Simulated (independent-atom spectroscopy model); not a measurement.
X-ray fluorescence of ZnH₄Br₂O₂

Material: ZnH₄Br₂O₂, density 2.916 g/cm³ (from a DFT-relaxed cell). Calculated with the Sherman equation for a thick sample under monochromatic light: primary fluorescence only, ideal detector. Only a fixed set of main lines is modelled (Kα, Kβ; from Sc Lℓ, Lη, Lα, Lβ1-4,6,15, Lγ1-3; from Gd Mα and Mβ, which are rough), and Siegbahn partners within 80 eV are merged at their weighted mean. Lines under 1 keV or 0.3 % are left out.

Conditions: 30 keV photons, incidence 90°, take-off 30° from the surface.

```
energy (keV)  assignment  relative intensity  depth (μm)
       8.631    Zn Kα1,2                21.9          26
       9.572    Zn Kβ1,3                 3.8          34
      11.908    Br Kα1,2               100.0          27
      13.290    Br Kβ1,3                19.7          35
      13.469      Br Kβ2                 1.5          36
```

The depth is the 1/e sampling depth of each line in this geometry.

No peak is listed for H, O: its lines are not excited, lie outside the range or fall under the cut.
